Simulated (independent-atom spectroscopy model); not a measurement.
**X-ray reflectivity of MoS₂ / Ti / HfN / Ir / GaAs**

Calculated: specular X-ray reflectivity by Parratt recursion with Névot-Croce roughness and Henke factors; no beam divergence or background; θ is the grazing angle of incidence, not 2θ. Photon energy 8047.8 eV; layers from the top.

| layer | density (g/cm³) | thickness (nm) | roughness of its top (nm) |
| --- | --- | --- | --- |
| MoS₂ | 4.35 | 14.1 | 0.23 |
| Ti | 3.89 | 17.8 | 0.45 |
| HfN | 12.84 | 2.67 | 0.32 |
| Ir | 19.28 | 27.6 | 0.33 |
| GaAs | 5.32 | substrate | 0.36 |

(θ (°), log₁₀ R): (0.070, -0.01), (0.090, -0.01), (0.110, -0.02), (0.130, -0.02), (0.150, -0.03), (0.170, -0.03), (0.190, -0.04), (0.210, -0.05), (0.230, -0.06), (0.250, -0.08), (0.270, -0.12), (0.290, -0.30), (0.310, -0.82), (0.330, -0.31), (0.350, -0.41), (0.370, -0.88), (0.390, -0.56), (0.410, -0.36), (0.430, -0.40), (0.450, -0.56), (0.470, -0.55), (0.490, -0.41), (0.510, -0.40), (0.530, -0.54), (0.550, -0.84), (0.570, -1.02), (0.590, -0.97), (0.610, -1.10), (0.630, -1.51), (0.650, -1.71), (0.670, -1.89), (0.690, -1.81), (0.710, -2.08), (0.730, -2.04), (0.750, -1.89), (0.770, -2.40), (0.790, -2.75), (0.810, -2.53), (0.830, -3.37), (0.850, -2.39), (0.870, -2.24), (0.890, -2.98), (0.910, -3.13), (0.930, -2.67), (0.950, -3.46), (0.970, -3.06), (0.990, -2.68), (1.010, -3.39), (1.030, -3.25), (1.050, -2.63), (1.070, -2.88), (1.090, -3.70), (1.110, -3.00), (1.130, -3.17), (1.150, -3.89), (1.170, -2.82), (1.190, -2.68), (1.210, -3.07), (1.230, -3.38), (1.250, -3.21)

The reflectivity stays below one half from 0.31° on. Away from its ends the grid shows 14 minima deeper than 0.02 in log₁₀ R, and log₁₀ R is -3.2 at 1.25°. Above the critical angle this step would barely resolve the fastest fringes.
